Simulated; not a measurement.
The relaxed structure here is a generated cell of Sb: the first start was made by a random draw of sites in a space group, and the end was not matched to a known phase here, so it may be hypothetical. Known forms of Sb include space group No. 166.

A relaxed structure of Sb. Space group I4/mmm (No. 139). Level of theory: r2SCAN (plane waves to 500 eV, PAW, scalar-relativistic).

```cif
data_Sb2
_chemical_formula_sum 'Sb2'
_space_group_name_H-M_alt 'P 1'
_space_group_IT_number 1
_cell_length_a 6.62136
_cell_length_b 6.62136
_cell_length_c 6.62136
_cell_angle_alpha 152.756
_cell_angle_beta 152.756
_cell_angle_gamma 38.910
loop_
_space_group_symop_operation_xyz
  'x, y, z'
loop_
_atom_site_label
_atom_site_type_symbol
_atom_site_fract_x
_atom_site_fract_y
_atom_site_fract_z
_atom_site_occupancy
Sb1 Sb 0.61421 0.61421 0.00000 1
Sb2 Sb 0.38579 0.38579 0.00000 1
```

| Property | Value |
|---|---|
| Volume per atom | 30.37 Å³ |
| Band gap | no gap (metallic) |
| Density of states at the Fermi level | about 0.37 states/eV/atom (0.05 eV Fermi–Dirac broadening, 21×21×21 k-mesh) |
| Shortest distances | Sb–Sb 2.85 Å |
| k-mesh | 21×21×21 |

Band energies at high-symmetry points (eV from the Fermi level; labels of this space group; no spin-orbit coupling), from −5 eV up to 3.6 eV:

```
point                            energies
-----  ----------------------------------
Γ                                    3.34
X      -3.72 -3.28 -2.38 -1.63 -0.22 3.03
P      -3.54 -3.54 -1.97 -1.97 -0.21 2.73
N                        -4.21 -1.90 2.06
M                   -2.77 -0.83 3.39 3.39
S                        -3.76 -1.98 2.36
S0                       -3.76 -1.98 2.36
R      -3.68 -3.21 -2.18 -1.59 -0.23 3.15
```

No spin polarisation in the result.

The run could not lose the symmetry of its start, so the end can be a saddle point.
